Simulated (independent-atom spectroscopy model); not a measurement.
Model calculation of the refractive index n = 1 − δ + i β from Henke atomic scattering factors, independent atoms; the tables cover 30 eV to 30 keV.

The intended calculation: HoFe₆Ge₆, density 8.458 g/cm³, photon energy 17479.3 eV.

Problem. The run returned δ = 5.138e-07 and β = 2.609e-08. What was wrong with the input?

Solution. The density was typed ten times too small, and δ and β scale with it. The sound input gives δ = 5.138e-06 and β = 2.609e-07. The typed input was:

```yaml
formula: HoFe6Ge6
density: 0.8458   # g/cm3
photon_energy: 17479.3   # eV
```
